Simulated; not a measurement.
An unnamed-code run. Input:

Unnamed-code input:
```yaml
crystal:
  lattice:
    - [9.78551, 0.0, 0.0]
    - [0.0, 9.78551, 0.0]
    - [0.0, 0.0, 5.07539]
  atoms:
    - { symbol: W, position: [0.46547, 0.87179, 0.0] }
    - { symbol: W, position: [0.53453, 0.12821, 0.0] }
    - { symbol: W, position: [0.62821, 0.96547, 0.5] }
    - { symbol: W, position: [0.37179, 0.03453, 0.5] }
    - { symbol: W, position: [0.96547, 0.62821, 0.5] }
    - { symbol: W, position: [0.03453, 0.37179, 0.5] }
    - { symbol: W, position: [0.12821, 0.53453, 0.0] }
    - { symbol: W, position: [0.87179, 0.46547, 0.0] }
    - { symbol: W, position: [0.76068, 0.43244, 0.5] }
    - { symbol: W, position: [0.23932, 0.56756, 0.5] }
    - { symbol: W, position: [0.06756, 0.26068, 0.0] }
    - { symbol: W, position: [0.93244, 0.73932, 0.0] }
    - { symbol: W, position: [0.26068, 0.06756, 0.0] }
    - { symbol: W, position: [0.73932, 0.93244, 0.0] }
    - { symbol: W, position: [0.56756, 0.23932, 0.5] }
    - { symbol: W, position: [0.43244, 0.76068, 0.5] }
    - { symbol: W, position: [0.81879, 0.18121, 0.74933] }
    - { symbol: W, position: [0.18121, 0.81879, 0.25067] }
    - { symbol: W, position: [0.31879, 0.31879, 0.24933] }
    - { symbol: W, position: [0.68121, 0.68121, 0.75067] }
    - { symbol: W, position: [0.18121, 0.81879, 0.74933] }
    - { symbol: W, position: [0.81879, 0.18121, 0.25067] }
    - { symbol: W, position: [0.68121, 0.68121, 0.24933] }
    - { symbol: W, position: [0.31879, 0.31879, 0.75067] }
    - { symbol: W, position: [0.39497, 0.60503, 0.0] }
    - { symbol: W, position: [0.60503, 0.39497, 0.0] }
    - { symbol: W, position: [0.89497, 0.89497, 0.5] }
    - { symbol: W, position: [0.10503, 0.10503, 0.5] }
    - { symbol: W, position: [0.0, 0.0, 0.0] }
    - { symbol: W, position: [0.5, 0.5, 0.5] }
kpoints:
  mp_grid: { grid: [4, 4, 7] }
hamiltonian:
  xc: r2scan
  pseudopotentials: { kind: paw }
scf:
  occupations: { method: gaussian, width: 0.1 }
relax:
  f_tol: 0.02
  max_steps: 150
  cell: {}
output: { eigenvalues: true }
```

Output (shortened):

```
Relaxation: its limit of steps is 150 (relax.max_steps)
Pseudopotentials: kind: paw
Pseudopotential: W, paw, valence charge 14
Functional definition: r2SCAN
Crystal: 30 atoms, lattice volume = 486.000 Å³
Basis set: ecut = 500 eV, 12295 PW (Γ), exchange–correlation on 288×288×160 points (64 copies of the dense FFT grid, shifted against one another)
Bands: 252, of which v1, the nominal top of the filled ones, is band 210 counted from 1 (209 counted from 0)
Symmetry: 16 space group operations
Space group: P42/mnm (ITA 136), of the structure as read, at distance tolerance 7.9e-5 Å
k-points: 24 of 112
PAW frozen core: W, regenerated for the run's functional
Initial wavefunctions: pseudopotential atomic-orbital guess
Eigensolver: davidson
Functional: x = r2scan, c = r2scan; τ floored in thin density (d = 2e-4 eV/Å³)
all-band conjugate gradients solve this SCF's bands
SCF 1 converged in 8 iterations: F = -311912.493516 eV  dr2 = 9.84e-8
relax step   1: F+E_penalty+E_count = -311912.49351631 eV  Δ(F+E_penalty+E_count) = +0.000e0 eV  max|allowed force component| = 3.240e-1 eV/Å  Δτ_max = 0.0000 Å  P = -0.254 GPa  Ω = 486.000 Å³  (8 SCF iters, dr2 threshold 1.00e-7 eV, accepted)
density extrapolation: transplant  |δρ|_rms = 5.037e-2 e/Å³  SAD shift = 2.654e-1 e/Å³
Crystal: 30 atoms, lattice volume = 479.838 Å³
Basis set: ecut = 500 eV, 12231 PW (Γ), exchange–correlation on 288×288×160 points (64 copies of the dense FFT grid, shifted against one another)
Initial density: handed on by an earlier stage of this run
Initial wavefunctions: those handed on with the density
SCF 2 converged in 8 iterations: F = -311911.748618 eV  dr2 = 2.20e-6
relax step   2: F+E_penalty+E_count = -311911.74861836 eV  Δ(F+E_penalty+E_count) = +7.449e-1 eV  max|allowed force component| = 1.222e0 eV/Å  Δτ_max = 0.1706 Å  P = +4.812 GPa  Ω = 479.838 Å³  energy of the carried Pulay correction = +3.370e-3 eV  (8 SCF …
density extrapolation: transplant  |δρ|_rms = 5.100e-2 e/Å³  SAD shift = 1.742e-1 e/Å³
Crystal: 30 atoms, lattice volume = 486.488 Å³
Basis set: ecut = 500 eV, 12351 PW (Γ), exchange–correlation on 288×288×160 points (64 copies of the dense FFT grid, shifted against one another)
SCF 3 converged in 12 iterations: F = -311912.771131 eV  dr2 = 8.65e-11
relax step   3: F+E_penalty+E_count = -311912.77113084 eV  Δ(F+E_penalty+E_count) = -2.776e-1 eV  max|allowed force component| = 1.897e-1 eV/Å  Δτ_max = 0.0621 Å  P = -0.624 GPa  Ω = 486.488 Å³  energy of the carried Pulay correction = -2.651e-4 eV  (12 SCF iters, accepted)
density extrapolation: transplant  |δρ|_rms = 5.055e-2 e/Å³  SAD shift = 3.346e-2 e/Å³
Crystal: 30 atoms, lattice volume = 485.032 Å³
SCF 4 converged in 6 iterations: F = -311912.793225 eV  dr2 = 2.01e-6
relax step   4: F+E_penalty+E_count = -311912.79322548 eV  Δ(F+E_penalty+E_count) = -2.209e-2 eV  max|allowed force component| = 6.633e-2 eV/Å  Δτ_max = 0.0248 Å  P = +0.327 GPa  Ω = 485.032 Å³  energy of the carried Pulay correction = +5.267e-4 eV  (6 SCF …
density extrapolation: transplant  |δρ|_rms = 5.064e-2 e/Å³  SAD shift = 6.244e-3 e/Å³
Crystal: 30 atoms, lattice volume = 485.533 Å³
SCF 5 converged in 6 iterations: F = -311912.795633 eV  dr2 = 8.91e-8
relax step   5: F+E_penalty+E_count = -311912.79563297 eV  Δ(F+E_penalty+E_count) = -2.407e-3 eV  max|allowed force component| = 1.182e-2 eV/Å  Δτ_max = 0.0033 Å  P = +0.014 GPa  Ω = 485.533 Å³  energy of the carried Pulay correction = +2.540e-4 eV  (6 SCF …
Crystal: 30 atoms, lattice volume = 485.533 Å³
Initial wavefunctions: pseudopotential atomic-orbital guess (no wavefunctions were taken with the density)
SCF 6 converged in 6 iterations: F = -311912.795464 eV  dr2 = 2.78e-11
relax step   6: F+E_penalty+E_count = -311912.79546429 eV  Δ(F+E_penalty+E_count) = +1.687e-4 eV  max|allowed force component| = 1.177e-2 eV/Å  Δτ_max = 0.0000 Å  P = +0.013 GPa  Ω = 485.533 Å³  stress off target by 2.75e-2 GPa  SCF on the basis re-selected …
SCF converged after 6 iterations
Free energy (F): -311912.795464 eV
Harris-Foulkes:  -311912.795464 eV  (|F-HF|=0.00e0)
Internal energy: -311912.690939 eV  (E = F + TS)
E sigma→0 (E₀):  -311912.743202 eV
Entropy (-TS):   -0.104525 eV (-3.484 meV/atom)
Fermi energy:    21.715030 eV
--- Per-component energies (eV) ---
  E_band       = -3088.111970
  E_kinetic    = 13511.991531
  E_local      = -18725.166896  (includes V_loc(G=0)·N_el)
  E_nonlocal   = 35.297817
  E_hartree    = 6736.584123
  E_xc         = -7467.194412
  E_vxc        = -7791.457293  (∫ρ·V_xc dr)
  E_paw        = -257794.209134  (= ΣΔE_a)
  E_vpaw       = -3994.385934  (= ΣTr[D̂ρ^β])
  E_aug_tail   = -0.001444  (compensation charges beyond the density's cutoff)
  E_vtau       = 402.441971  (kinetic-family band-sum trace: ∫τ·v_τ [+ j·A + Jᵃ·Aᵃ] dr)
  E_ewald      = -48192.354060
  E_core_change = -17.638464  (= ΣΔE_core)
  E_smearing   = -0.104525  (= −TS)
  E_closure    = 0.000000  (closes the sum)
  Σ components = -311912.795464   (vs F -311912.795464, Δ=0.00e0)
--- Forces (eV/Å), atoms counted from 1 ---
  atom   1  W      0.00174058     0.01176804     0.00000000
  atom   2  W     -0.00174058    -0.01176804     0.00000000
  atom   3  W     -0.01176804     0.00174058     0.00000000
  atom   4  W      0.01176804    -0.00174058     0.00000000
  atom   5  W      0.00174058    -0.01176804     0.00000000
  atom   6  W     -0.00174058     0.01176804     0.00000000
  atom   7  W     -0.01176804    -0.00174058     0.00000000
  atom   8  W      0.01176804     0.00174058     0.00000000
  atom   9  W     -0.00040679    -0.00070500     0.00000000
  atom  10  W      0.00040679     0.00070500     0.00000000
  atom  11  W      0.00070500    -0.00040679     0.00000000
  atom  12  W     -0.00070500     0.00040679     0.00000000
  atom  13  W     -0.00040679     0.00070500     0.00000000
  atom  14  W      0.00040679    -0.00070500     0.00000000
  atom  15  W      0.00070500     0.00040679     0.00000000
  atom  16  W     -0.00070500    -0.00040679     0.00000000
  atom  17  W     -0.00306430     0.00306430     0.00945274
  atom  18  W      0.00306430    -0.00306430    -0.00945274
  atom  19  W     -0.00306430    -0.00306430     0.00945274
  atom  20  W      0.00306430     0.00306430    -0.00945274
  atom  21  W      0.00306430    -0.00306430     0.00945274
  atom  22  W     -0.00306430     0.00306430    -0.00945274
  atom  23  W      0.00306430     0.00306430     0.00945274
  atom  24  W     -0.00306430    -0.00306430    -0.00945274
  atom  25  W      0.00349037    -0.00349037     0.00000000
  atom  26  W     -0.00349037     0.00349037     0.00000000
  atom  27  W      0.00349037     0.00349037     0.00000000
  atom  28  W     -0.00349037    -0.00349037     0.00000000
  atom  29  W      0.00000000     0.00000000     0.00000000
  atom  30  W      0.00000000     0.00000000     0.00000000
  max |Σ_I F_I| component: 5.20e-18 eV/Å
--- Stress (GPa, compression-positive) ---
        0.027474       0.000000       0.000000
        0.000000       0.027474       0.000000
        0.000000       0.000000      -0.015170
  P = ⅓ Tr σ = 0.0133 GPa (0.133 kbar)
  The stress holds the Pulay correction. Without it, at fixed plane waves, as pw.x and ABINIT print it: P = -0.0737 GPa
  The stress includes an estimate of the error left by incomplete SCF convergence (largest component  0.0000 GPa …
--- Band table (eV; the first three rows and the last of 24) ---
  k-point 0: bands = ["-54.2927", "-54.2911", "-54.2624", "-54.2624", "-54.1430", "-54.1374", "-54.1374", "-54.1347", "-54.0274", "-54.0211", "-53.9972", "-53.9947", "-53.9851", "-53.9851", "-53.9851", "-53.9851", "-53.9557", "-53.9557", "-53.9532", …
  k-point 1: bands = ["-54.2923", "-54.2908", "-54.2623", "-54.2623", "-54.1357", "-54.1300", "-54.1300", "-54.1274", "-54.0256", "-54.0194", "-53.9984", "-53.9983", "-53.9928", "-53.9928", "-53.9926", "-53.9906", "-53.9551", "-53.9551", "-53.9526", …
  k-point 2: bands = ["-54.2912", "-54.2903", "-54.2621", "-54.2621", "-54.1150", "-54.1094", "-54.1094", "-54.1069", "-54.0206", "-54.0184", "-54.0151", "-54.0142", "-54.0142", "-54.0130", "-54.0016", "-53.9962", "-53.9538", "-53.9538", "-53.9514", …
  k-point 23: bands = ["-54.2898", "-54.2898", "-54.2624", "-54.2624", "-54.0807", "-54.0807", "-54.0802", "-54.0802", "-54.0457", "-54.0457", "-54.0453", "-54.0453", "-54.0110", "-54.0110", "-54.0036", "-54.0036", "-53.9533", "-53.9533", "-53.9501", …
  band table: 252 of 252 bands, residual norms ≤ 1.0e-3 eV
--- Relaxed structure (5 steps of the walk, 4 accepted, 1 SCFs on fresh bases) ---
  F+E_penalty+E_count = -311912.79546429 eV   max|allowed force component| = 1.177e-2 eV/Å   (the final SCF, on the basis selected at the relaxed cell)
to start a new deck from the relaxed geometry:
  cell:  # Å, volume = 485.5328 Å³
    - [9.74638636834084, 0.0, 0.0]
    - [0.0, 9.74638636834084, 0.0]
    - [0.0, 0.0, 5.111299982836595]
  atoms:
    - { symbol: W, position: [0.4665243674439893, 0.8694645741155479, 0.0] }
    - { symbol: W, position: [0.5334756325560106, 0.13053542588445205, 0.0] }
    - { symbol: W, position: [0.6305354258844521, 0.9665243674439894, 0.49999999999999994] }
    - { symbol: W, position: [0.36946457411554784, 0.03347563255601072, 0.49999999999999994] }
    - { symbol: W, position: [0.9665243674439894, 0.6305354258844521, 0.49999999999999994] }
    - { symbol: W, position: [0.03347563255601072, 0.36946457411554784, 0.49999999999999994] }
    - { symbol: W, position: [0.13053542588445205, 0.5334756325560106, 0.0] }
    - { symbol: W, position: [0.8694645741155479, 0.4665243674439893, 0.0] }
    - { symbol: W, position: [0.7582567881208797, 0.4381327758552312, 0.49999999999999994] }
    - { symbol: W, position: [0.24174321187912032, 0.5618672241447688, 0.49999999999999994] }
    - { symbol: W, position: [0.061867224144768716, 0.25825678812087965, 0.0] }
    - { symbol: W, position: [0.9381327758552315, 0.7417432118791202, 0.0] }
    - { symbol: W, position: [0.25825678812087965, 0.061867224144768716, 0.0] }
    - { symbol: W, position: [0.7417432118791202, 0.9381327758552315, 0.0] }
    - { symbol: W, position: [0.5618672241447688, 0.24174321187912032, 0.49999999999999994] }
    - { symbol: W, position: [0.4381327758552312, 0.7582567881208797, 0.49999999999999994] }
    - { symbol: W, position: [0.813066390552097, 0.18693360944790305, 0.7486721178061309] }
    - { symbol: W, position: [0.18693360944790308, 0.813066390552097, 0.25132788219386926] }
    - { symbol: W, position: [0.31306639055209695, 0.31306639055209695, 0.24867211780613072] }
    - { symbol: W, position: [0.686933609447903, 0.686933609447903, 0.7513278821938689] }
    - { symbol: W, position: [0.18693360944790308, 0.813066390552097, 0.7486721178061309] }
    - { symbol: W, position: [0.813066390552097, 0.18693360944790308, 0.25132788219386926] }
    - { symbol: W, position: [0.686933609447903, 0.686933609447903, 0.24867211780613072] }
    - { symbol: W, position: [0.31306639055209695, 0.31306639055209695, 0.7513278821938689] }
    - { symbol: W, position: [0.3995067141432593, 0.6004932858567407, 0.0] }
    - { symbol: W, position: [0.6004932858567407, 0.3995067141432593, 0.0] }
    - { symbol: W, position: [0.8995067141432592, 0.8995067141432592, 0.49999999999999994] }
    - { symbol: W, position: [0.10049328585674072, 0.10049328585674072, 0.49999999999999994] }
    - { symbol: W, position: [0.0, 0.0, 0.0] }
    - { symbol: W, position: [0.5, 0.5, 0.49999999999999994] }
```

Cost: roughly 24 core-minutes on shared cores.

Space group P4_2/mnm. The start of the workflow was typed in or built on a structure type; neither database checked (COD, Materials Project) lists it. It is not the phase usual at ambient conditions (space group No. 229). The r²SCAN relaxation kept the symmetry of its start; its stability against distortions is not shown here. The run is not spin-polarised. Scalar-relativistic: spin–orbit coupling is off unless named, which matters more the heavier the elements.

Potentials: the later of the program's two PAW sets.

The unnamed code is a plane-wave DFT program.
